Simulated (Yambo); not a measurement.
BSE-type run in Yambo on Zn2SeS (space group P-4m2, No. 115), at zero momentum.

Quantum ESPRESSO step (PBE, PseudoDojo standard norm-conserving files, scalar-relativistic):
```
&CONTROL
  calculation = 'nscf'
  pseudo_dir = './pseudo'
  outdir = './out'
/
&SYSTEM
  ibrav = 0
  nat = 4
  ntyp = 3
  ecutwfc = 86.0
  ecutrho = 344.0
  occupations = 'fixed'
  force_symmorphic = .true.
  nbnd = 66
/
&ELECTRONS
  conv_thr = 4e-09
  diago_full_acc = .true.
  diago_thr_init = 1e-08
/
ATOMIC_SPECIES
S 32.0600 S.upf
Zn 65.3800 Zn.upf
Se 78.9710 Se.upf
CELL_PARAMETERS angstrom
  3.885678608000   0.000000000000   0.000000000000
  0.000000000000   3.885678608000   0.000000000000
  0.000000000000   0.000000000000   5.488998930000
ATOMIC_POSITIONS crystal
S   0.500000000000   0.500000000000   0.000000000000
Zn   0.500000000000   0.000000000000   0.763209164400
Zn   0.000000000000   0.500000000000   0.236790835600
Se   0.000000000000   0.000000000000   0.500000000000
K_POINTS automatic
8 8 6 0 0 0
```

Yambo input:
```
rim_cut
optics
bse
bss
dipoles
RandQpts= 1000000
RandGvec= 1 Ry
FFTGvecs= 40 Ry
BSKmod= "HARTREE"
BSEmod= "resonant"
BSSmod= "hs"
BSENGexx= 15 Ry
% KfnQP_E
 0.939 | 1.0 | 1.0 |
%
% BSEQptR
 1 | 1 |
%
% BSEBands
 27 | 34 |
%
% BEnRange
 0.0 | 7.6 | eV
%
% BDmRange
 0.15 | 0.15 | eV
%
BEnSteps= 152
% BLongDir
 1.0 | 0.0 | 0.0 |
%
BSHayTrs= -0.02
BSSNEig= 24
WRbsWF
```

From the report:

The dimension is k points × valence × conduction bands = 384 × 5 × 3 = 5760.
```
  [SLEPC] Approach                          : Krylov-Schur
  [SLEPC] Number of requested eigenvalues   :  24
  [SLEPC] Number of eigenvalues        [NEV]:  24
   [K] Dimension                                    :   5760
   [K] Bands                                        :   27   34
   [K] Exchange res                                 : yes
   [K] Correlation res                              : no
   [K] W interaction is bare                        : no
   [K] RL vectors exchange                          :   553
```

Bands and orbitals come from the standard potentials; the scissor and the G0W0 gaps come from a run at the same geometry on the stringent ones, which hold whole semicore shells in the valence.

Spin-orbit coupling is not included.

Geometry relaxed with PBEsol.

The structure is a Materials Project entry; no match was found in the copy of COD used, and its stability was not checked.
